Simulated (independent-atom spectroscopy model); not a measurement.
## X-ray reflectivity of Si / ZrO₂ / Co / SrTiO₃

Model calculation of the specular X-ray reflectivity by Parratt recursion with Névot-Croce roughness and Henke factors; no beam divergence or background; θ is the grazing angle of incidence, not 2θ. Photon energy 10000 eV; layers from the top.

```csv
layer,density (g/cm³),thickness (nm),roughness of its top (nm)
Si,2.2,13.8,0.97
ZrO₂,5.48,3.55,0.6
Co,7.84,39.5,0.61
SrTiO₃,5.12,substrate,0.4
```

(θ (°), log₁₀ R): (0.060, 0.00), (0.070, -0.01), (0.080, -0.01), (0.090, -0.01), (0.100, -0.01), (0.110, -0.01), (0.120, -0.01), (0.130, -0.01), (0.140, -0.02), (0.150, -0.02), (0.160, -0.02), (0.170, -0.03), (0.180, -0.03), (0.190, -0.04), (0.200, -0.05), (0.210, -0.07), (0.220, -0.09), (0.230, -0.12), (0.240, -0.15), (0.250, -0.16), (0.260, -0.17), (0.270, -0.17), (0.280, -0.18), (0.290, -0.20), (0.300, -0.26), (0.310, -0.37), (0.320, -0.57), (0.330, -0.74), (0.340, -0.95), (0.350, -1.29), (0.360, -1.50), (0.370, -1.56), (0.380, -1.72), (0.390, -2.05), (0.400, -2.53), (0.410, -2.70), (0.420, -2.34), (0.430, -2.10), (0.440, -2.05), (0.450, -2.20), (0.460, -2.54), (0.470, -2.71), (0.480, -2.43), (0.490, -2.27), (0.500, -2.31), (0.510, -2.59), (0.520, -3.22), (0.530, -3.49), (0.540, -2.97), (0.550, -2.83)

The reflectivity stays below one half from 0.31° on. Away from its ends the grid shows 3 minima deeper than 0.02 in log₁₀ R, and log₁₀ R is -2.8 at 0.55°.
